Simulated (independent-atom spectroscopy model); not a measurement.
k-ratios are calculated against notional pure-element standards by Monte Carlo with 8000 tracks; absorption is included, secondary fluorescence is not, and H to Be give no line.

Q: At 20 keV and take-off angle 52.5° a compound of density 8.03 g/cm³ gives the k-ratios Mn Kα 0.435, Ge Lα 0.346. It holds only these elements. What is its simplest formula?

A: The composition follows by iterating the matrix correction: MnGe, with mass fractions Mn 43.1 %, Ge 56.9 %. The matrix corrections, mass fraction over k-ratio, are Mn 0.99, Ge 1.65; the escaping fractions of the generated X-rays are Mn 0.96, Ge 0.40.

Run: 0.86 s of CPU time on 1 thread of Intel(R) Xeon(R) Processor @ 2.60GHz (shared host), peak memory 0.87 GiB. The time includes the standards where they had not yet been cached.
